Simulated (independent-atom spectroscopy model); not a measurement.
# LaTl: ion backscattering

Material: LaTl, density 9.349 g/cm³ (from a cell in the Crystallography Open Database). Calculated for a thin film: kinematic factor at the mean atomic weight, Rutherford cross section in the laboratory frame with L'Ecuyer screening, area = atoms × cross section. Energy loss, isotope splitting and nuclear resonances are left out, resolution is ideal, and atoms about as light as the ion give no peak.

Conditions: 2 MeV ⁴He ions, scattering angle 170°.

```
energy (keV)  assignment  relative intensity  kinematic factor  cross section (b/sr)
        1784          La                49.8            0.8919                  4.22
        1850          Tl               100.0            0.9252                  8.48
```
